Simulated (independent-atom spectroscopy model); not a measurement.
Data sheet for Cs₂ZnCl₄ from an independent-atom model

Density 3.323 g/cm³ (from a DFT-relaxed cell); formula mass 473 g/mol; mass fractions Cs 56.2 %, Zn 13.8 %, Cl 30.0 %.

**Ion backscattering.** Simulated ion backscattering from a thin film (Rutherford cross sections with L'Ecuyer screening, mean atomic weights, no energy loss or resonances); ideal resolution, and atoms about as light as the ion give no peak.

Conditions: 0.3 MeV ¹H ions, scattering angle 150°.

| energy (keV) | assignment | relative intensity | kinematic factor | cross section (b/sr) |
| --- | --- | --- | --- | --- |
| 269.8 | Cl | 19.6 | 0.8994 | 4.74 |
| 283.2 | Zn | 15.2 | 0.9441 | 14.7 |
| 291.6 | Cs | 100.0 | 0.9721 | 48.3 |

**Neutron scattering length density.** Calculated from tabulated bound coherent scattering lengths (real part) and cross sections, with absorption scaled as 1/v; nuclear scattering only.

Wavelength 1.54 Å.

```
Scattering length density                                : 2.32 × 10⁻⁶ Å⁻²
Critical q                                               : 0.0108 Å⁻¹
Absorption coefficient                                   : 0.700 cm⁻¹
Incoherent coefficient                                   : 0.0918 cm⁻¹
N × coherent cross section (no crystal structure)        : 0.243 cm⁻¹
1/e length, absorption and incoherent                    : 12.6 mm
X-ray scattering length density at Cu Kα (rₑNΣf₁, Henke) : 24.6 × 10⁻⁶ Å⁻²
```
